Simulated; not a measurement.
An input:

Input:
```yaml
crystal:
  lattice:
    - [4.9712240914, 0.0, 0.0]
    - [0.0, 5.034929561, 0.0]
    - [-0.8690627556, 0.0, 5.1131624494]
  atoms:
    - { symbol: Ta, position: [0.2930486285, 0.4547193491, 0.7160943983] }
    - { symbol: Ta, position: [0.7069513715, 0.5452806509, 0.2839056017] }
    - { symbol: Ta, position: [0.7069513715, 0.9547193491, 0.7839056017] }
    - { symbol: Ta, position: [0.2930486285, 0.0452806509, 0.2160943983] }
    - { symbol: N, position: [0.4443284352, 0.7440104919, 0.9788467425] }
    - { symbol: N, position: [0.5556715648, 0.2559895081, 0.0211532575] }
    - { symbol: N, position: [0.5556715648, 0.2440104919, 0.5211532575] }
    - { symbol: N, position: [0.4443284352, 0.7559895081, 0.4788467425] }
    - { symbol: O, position: [0.0621637612, 0.3258554318, 0.3468529698] }
    - { symbol: O, position: [0.9378362388, 0.6741445682, 0.6531470302] }
    - { symbol: O, position: [0.9378362388, 0.8258554318, 0.1531470303] }
    - { symbol: O, position: [0.0621637612, 0.1741445682, 0.8468529698] }
kpoints:
  mp_grid: { grid: [6, 6, 6] }
hamiltonian:
  xc: r2scan
  pseudopotentials: { kind: paw }
scf:
  occupations: { method: gaussian, width: 0.01 }
relax:
  f_tol: 0.01
  max_steps: 60
  cell: { stress_tol: 0.03 }
output: { eigenvalues: true }
```

**Question.** How many symmetry operations and irreducible k-points will the run report?

**Answer.** 4 operations, 80 of 216 k-points.

**Question.** With a cutoff of 500 eV, how many plane waves at Γ?

**Answer.** 3243.

It took roughly 3 core-minutes on shared server cores.

Space group P2_1/c. The first step of the workflow began from a Materials Project structure, measured or hypothetical; the Crystallography Open Database files this formula in space group No. 14, but the cells were not matched. Whether it is the stable phase at ambient conditions was not checked. Symmetry was held in the r²SCAN relaxation; whether a distortion lowers the energy is not shown. No spin polarisation was allowed. Scalar-relativistic: spin–orbit coupling is off unless named, which matters more the heavier the elements.

Potentials: the later of the program's two PAW sets.

The program is a plane-wave DFT code.
